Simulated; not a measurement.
CsHgCl3 (cubic perovskite)

```
CsHgCl3
1.0
    5.39739     0.00000     0.00000
    0.00000     5.39739     0.00000
    0.00000     0.00000     5.39739
Cs Hg Cl
1 1 3
Cartesian
  0.00000   0.00000   0.00000
  2.69869   2.69869   2.69869
  0.00000   2.69869   2.69869
  2.69869   0.00000   2.69869
  2.69869   2.69869   0.00000
```

The volume is varied about the relaxed value V₀ at fixed cell shape. Symmetry pins the atoms to their sites.

Computed with PBE (plane waves to 420 eV, PAW, scalar-relativistic). k mesh 9×9×9 (Γ-centred), Fermi-Dirac smearing 0.05 eV. Energies are smeared free energies. Stress and pressure are positive under compression. CsHgCl3 was relaxed with its symmetry unable to fall. Spin-orbit coupling is left out, though Hg is heavy. ΔE is measured from the relaxed starting cell.

```csv
V (Å³/atom),P (GPa),ΔE (eV/atom)
28.302,3.8,…
29.089,2.6,…
29.875,1.6,0.008
30.661,0.7,0.002
31.447,0.0,0.000
32.233,-0.6,0.002
33.019,-1.2,0.006
33.806,-1.7,0.013
34.592,-2.1,0.022
```

Task: What belongs in the gaps?

Result: 
- 28.302, ΔE (eV/atom): 0.034
- 29.089, ΔE (eV/atom): 0.018

(Under strain, the slope of the energy per volume gives the stress and its curvature an elastic modulus.)
